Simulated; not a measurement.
CuI (wurtzite)

```
CuI
1.0
    4.18699     0.00000     0.00000
   -2.09349     3.62604     0.00000
    0.00000     0.00000     6.89779
Cu I
2 2
Direct
  0.66667   0.33333   0.87373
  0.33333   0.66667   0.37373
  0.66667   0.33333   0.50127
  0.33333   0.66667   0.00127
```

E(V) scan at fixed shape, V₀ the volume above. The atoms relax within the cell's symmetry.

Level of theory: PBEsol (plane waves to 420 eV, PAW, scalar-relativistic). k mesh 9×9×5 (Γ-centred), Fermi-Dirac smearing 0.05 eV. Energies are smeared free energies. Stress and pressure are positive under compression. With the shape held, the modulus is that of even scaling; a crystal free to change shape is softer. CuI is run without spin polarisation. CuI was relaxed with its symmetry unable to fall. Spin-orbit coupling is left out, though I is heavy. This is one of several known forms of CuI; the measured ambient cells at hand have space group No. 156 or 216. The zero of ΔE is the relaxed starting cell.

```csv
V (Å³/atom),ΔE (meV/atom)
24.610,16.4
25.003,8.9
25.395,3.8
25.788,0.9
26.181,0.0
26.574,0.9
26.966,3.4
27.359,withheld
27.752,12.8
```

Q: Fit a third-order Birch-Murnaghan form (E₀, V₀, B₀, B₀′ free) to the given rows and predict ΔE at V = 27.359.

A: Least squares on the 8 given rows: ΔE = E₀ + (9V₀B₀/16)·y²·[2 + (B₀′ − 4)y], y = (V₀/V)^(2/3) − 1, with V₀ = 26.177 Å³/atom, B₀ = 49.09 GPa (160.2 GPa = 1 eV/Å³; the term in eV is multiplied by 1000), B₀′ = 5.48, E₀ = -0.01 meV/atom; root-mean-square residual 0.01 meV/atom. At 27.359 the fit gives 7.4 meV/atom; the calculation gives 7.4 meV/atom, the same to the digits shown. For the pressure the fit gives -1.92 GPa against the computed -1.93 GPa.

(A scan under strain: stresses follow from slopes of the energy per volume, elastic moduli from its curvatures.)
